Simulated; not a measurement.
KNbO$_{3}$ (cubic perovskite, Pm-3m) under volume change, DFT-PBE with PAW potentials, scaled uniformly.

| V (Å³/atom) | E − E(relaxed) (meV/atom) | P (GPa) |
|---|---|---|
| 11.881 | 68.8 | 20.46 |
| 12.273 | 28.9 | 12.48 |
| 12.664 | 6.8 | 5.72 |
| 13.056 | 0.0 | -0.01 |
| 13.448 | 6.1 | -4.87 |
| 13.839 | ? | ? |
| 14.231 | ? | ? |

Q: What belongs in the gaps?

A: 
- 13.839, E − E(relaxed) (meV/atom): 23.2
- 13.839, P (GPa): -8.98
- 14.231, E − E(relaxed) (meV/atom): 49.5
- 14.231, P (GPa): -12.46

Q: What does a third-order Birch–Murnaghan fit give for V₀, B₀ and B′?

A: V₀ = 13.06 Å³/atom, B₀ = 175 GPa, B′ = 4.5.

This is a known high-temperature phase of the composition, computed here at zero pressure and temperature. The cell was relaxed with PBE under the symmetry of its start. At this level the phase is dynamically unstable (imaginary phonons). The run is not spin-polarised. Scalar-relativistic: spin–orbit coupling is off unless named, which matters more the heavier the elements.

Potentials: the later of the program's two PAW sets.
